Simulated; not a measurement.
PbS:
```yaml
crystal:
  lattice:
    - [4.22526, 0.00000, 0.00000]
    - [0.00000, 5.97137, 0.00000]
    - [0.00000, 0.00000, 4.22527]
  atoms:
    - { symbol: Pb, position: [0.50000, 0.50000, 0.24992] }
    - { symbol: Pb, position: [0.00000, 0.00000, 0.75008] }
    - { symbol: S, position: [0.00000, 0.50000, 0.75008] }
    - { symbol: S, position: [0.50000, 0.00000, 0.24992] }
```

Relaxed with r²SCAN.

Q: Give charges and volumes of the independent atoms from Bader basins, plane-wave PAW r²SCAN.

A: 

```json
[
 {"atom": "Pb1", "Bader charge (e)": "+1.06", "Bader volume (Å³)": "24.7"},
 {"atom": "S3", "Bader charge (e)": "-1.06", "Bader volume (Å³)": "28.6"}
]
```

Space group Fm-3m (rock salt). Symmetry was held in the r²SCAN relaxation. Scalar-relativistic: spin–orbit coupling is off unless named, which matters more the heavier the elements.

Potentials: the later of the program's two PAW sets.
